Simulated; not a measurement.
SiO$_{2}$:
Space group Imma (No. 74); a = 5.247 Å, b = 9.508 Å, c = 8.903 Å, α = β = γ = 90.00°

| atom | site | symmetry | x | y | z |
|---|---|---|---|---|---|
| Si | 8h | m.. | 0.0000 | 0.5835 | 0.1558 |
| O | 4e | mm2 | 0.0000 | 0.7500 | 0.1219 |
| O | 8g | .2. | 0.2500 | 0.5406 | 0.2500 |
| O | 4a | 2/m.. | 0.0000 | 0.0000 | 0.0000 |
(The calculation used a cell of 12 atoms; values per cell refer to that cell.)

Relaxed at zero pressure with r²SCAN in a plane-wave PAW code.

Question: The volume is raised by 9 % and shape and atoms relax at that volume. What pressure results, and how do the axes share the change?

Answer: -7.1 GPa; a 2.4 %, b 7.8 %, c -1.3 %; the energy rises by 33 meV/atom.

Question: The gap sampled on the k-mesh is 6.18 eV before. And after?

Answer: 6.03 eV.

Question: Give the new structure.

Answer: 
Space group Imma (No. 74); a = 5.376 Å, b = 10.249 Å, c = 8.788 Å, α = β = γ = 90.00°

```csv
atom,site,symmetry,x,y,z
Si,8h,m..,0.0000,0.5960,0.1490
O,4e,mm2,0.0000,0.7500,0.0984
O,8g,.2.,0.2500,0.5682,0.2500
O,4a,2/m..,0.0000,0.0000,0.0000
```

The phase is kept; no other phase was compared at this pressure.

The first step of the workflow began from a Materials Project structure, measured or hypothetical; the Crystallography Open Database copy checked does not list it. It is not the phase usual at ambient conditions (space group No. 92, 152, 154). Symmetry was held in the r²SCAN relaxation. At this level the phase is dynamically unstable (imaginary phonons).

Potentials: the earlier of the program's two PAW sets. The files were generated under PBE; for other functionals the program regenerates the frozen cores, and for LDA and PBEsol the local potential too.
